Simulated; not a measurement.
Nb$_{2}$F$_{2}$N:
```xyz
5
Lattice="2.8842 0.0000 0.0000 -1.4421 2.4978 0.0000 0.0000 0.0000 38.0000" Properties=species:S:1:pos:R:3 pbc="T T F"
F      0.0000     1.6652    16.1064
Nb     1.4421     0.8326    17.5851
N      0.0000     0.0000    19.0000
Nb     0.0000     1.6652    20.4149
F      1.4421     0.8326    21.8936
```
The layer is periodic in x and y and isolated along z.

In-plane strain on the r²SCAN+D4-relaxed layer, atoms relaxed; r²SCAN+D4 (plane waves, PAW). Strained cells keep their symmetry and size, so buckling under compression is not allowed; words on stability below refer to the unstrained layer.

| strain x / y (%) | ΔE (meV/atom) | tension xx (N/m) | tension yy (N/m) | thickness (Å) | work function (eV) |
|---|---|---|---|---|---|
| -4 / -4 | 41.6 | -13.72 | -13.72 | 5.98 | 5.63 |
| -2 / -2 | 9.1 | -5.64 | -5.64 | 5.89 | 5.38 |
| -1 / 0 | 0.7 | -1.42 | -0.86 | 5.82 | 5.19 |
| 0 / 0 | 0.0 | 0.00 | 0.00 | 5.79 | 5.13 |
| 1 / 0 | 0.8 | 1.80 | 0.91 | 5.76 | 5.07 |
| 2 / 2 | 9.4 | 5.15 | 5.15 | 5.69 | 4.93 |
| 4 / 4 | 37.4 | 9.66 | 9.66 | 5.60 | 4.80 |

Space group P-3m1 (M2XT2 MXene (fcc sites)-type). The layer was typed in or built on a layer type; whether it exists free-standing was not checked. Symmetry was held in the r²SCAN+D4 relaxation; whether a distortion lowers the energy is not shown. The workflow began spin-polarised and lost its moments.

Potentials: the later of the program's two PAW sets.
